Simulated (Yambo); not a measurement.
Yambo run on K2SiF6 (space group Fm-3m, No. 225). The wavefunctions come from this Quantum ESPRESSO step (LDA, PseudoDojo standard norm-conserving files, scalar-relativistic):

```
&CONTROL
  calculation = 'nscf'
  pseudo_dir = './pseudo'
  outdir = './out'
/
&SYSTEM
  ibrav = 0
  nat = 9
  ntyp = 3
  ecutwfc = 84.0
  ecutrho = 336.0
  occupations = 'fixed'
  force_symmorphic = .true.
  nbnd = 193
/
&ELECTRONS
  conv_thr = 9.000000000000001e-09
  diago_full_acc = .true.
  diago_thr_init = 1e-08
/
ATOMIC_SPECIES
F 18.9984 F.upf
Si 28.0850 Si.upf
K 39.0983 K.upf
CELL_PARAMETERS angstrom
  0.000000000000   3.990905000000   3.990905000000
  3.990905000000   0.000000000000   3.990905000000
  3.990905000000   3.990905000000   0.000000000000
ATOMIC_POSITIONS crystal
F   0.787080000000   0.212920000000   0.787080000000
F   0.212920000000   0.787080000000   0.212920000000
F   0.787080000000   0.212920000000   0.212920000000
F   0.212920000000   0.787080000000   0.787080000000
F   0.787080000000   0.787080000000   0.212920000000
F   0.212920000000   0.212920000000   0.787080000000
Si   0.000000000000   0.000000000000   0.000000000000
K   0.750000000000   0.750000000000   0.750000000000
K   0.250000000000   0.250000000000   0.250000000000
K_POINTS automatic
2 2 2 0 0 0
```

Yambo input:

```
rim_cut
gw0
dyson
el_el_corr
HF_and_locXC
ppa
em1d
RandQpts= 1000000
RandGvec= 1 Ry
EXXRLvcs= 84 Ry
VXCRLvcs= 336 Ry
Chimod= "HARTREE"
% BndsRnXp
 1 | 191 |
%
NGsBlkXp= 7 Ry
% LongDrXp
 1.0 | 1.0 | 1.0 |
%
PPAPntXp= 27.2114 eV
% GbndRnge
 1 | 191 |
%
GTermKind= "BG"
DysSolver= "n"
ExtendOut
% QPkrange
 1 | 1 | 32 | 33 |
 2 | 2 | 32 | 33 |
%
```

k points by index: 1 = Γ, 2 = L.

The o-*.qp file then holds:

```
#    K-point    Band    Eo [eV]    E [eV]    E-Eo [eV]    Vxc [eV]    Vnlxc [eV]    Sc|Eo [eV]    Sc|E [eV]    dSc/dw|Eo [eV]    Re(Z)    Im(Z)
#
    1    32    0.000000    -2.831132    -2.831132    -22.97929    -30.96785    4.592931    5.157423    -5.425407    0.833763    -0.886560E-3
    1    33    7.440990    9.313948    1.872958    -10.53769    -5.557117    -2.904251    -3.107611    -2.954438    0.902060    -0.523788E-3
    2    32    -0.104748    -2.954098    -2.849351    -22.77836    -30.77581    4.580660    5.148103    -5.418888    0.833930    -0.888551E-3
    2    33    9.668506    11.89805    2.229542    -12.65192    -7.111024    -3.041296    -3.311357    -3.295980    0.891961    -0.590673E-3
```
(The two width columns are left out.) Convergence of these settings isn't established.

Geometry of the Materials Project entry, not relaxed at this level.
